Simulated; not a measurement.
# Data sheet: AlRu₃N (DFT)

AlRu$_{3}$N:
Space group Pm-3m (No. 221); a = 3.998 Å, b = 3.998 Å, c = 3.998 Å, α = 90.00°, β = 90.00°, γ = 90.00°

| atom | site | symmetry | x | y | z |
|---|---|---|---|---|---|
| Al | 1a | m-3m | 0.0000 | 0.0000 | 0.0000 |
| Ru | 3c | 4/mm.m | 0.0000 | 0.5000 | 0.5000 |
| N | 1b | m-3m | 0.5000 | 0.5000 | 0.5000 |

Space group Pm-3m (No. 221), anti-perovskite; conventional cell a = b = c = 3.9977 Å, α = β = γ = 90.00°.

Method: the unnamed program at the PBE level (PAW). The cell and atoms are relaxed at this level. Other levels are named where they apply.

### Cell and energy

* **Volume per atom**: 12.78 Å³
* **Density**: 8.95 g/cm³
* **Formation energy from the elements (no fitted shifts)**: -0.076 eV/atom

### Electronic structure

Electronic character: metallic (no gap)
Density of states at the Fermi level: 0.50 states/eV per atom (mean over ±0.08 eV)
Gap with spin–orbit coupling: none (metallic)

### Magnetism

- Magnetic order = non-magnetic (starting moments vanished)

### Mechanics

- Bulk modulus (Birch–Murnaghan fit): 2550 kbar
- Pressure derivative B′: 4.7

The start of the workflow was typed in or built on a structure type; neither database checked (COD, Materials Project) lists it. Its standing as an ambient phase is unchecked. Symmetry was held in the PBE relaxation; its stability against distortions is not shown here. The workflow began spin-polarised and lost its moments. The volume moved by 18 % from the start of the relaxation. The references are the lowest solids computed at this level, not always the standard phases (solids in place of the gases). Scalar-relativistic: spin–orbit coupling is off unless named, which matters more the heavier the elements.

Potentials: the earlier of the program's two PAW sets.
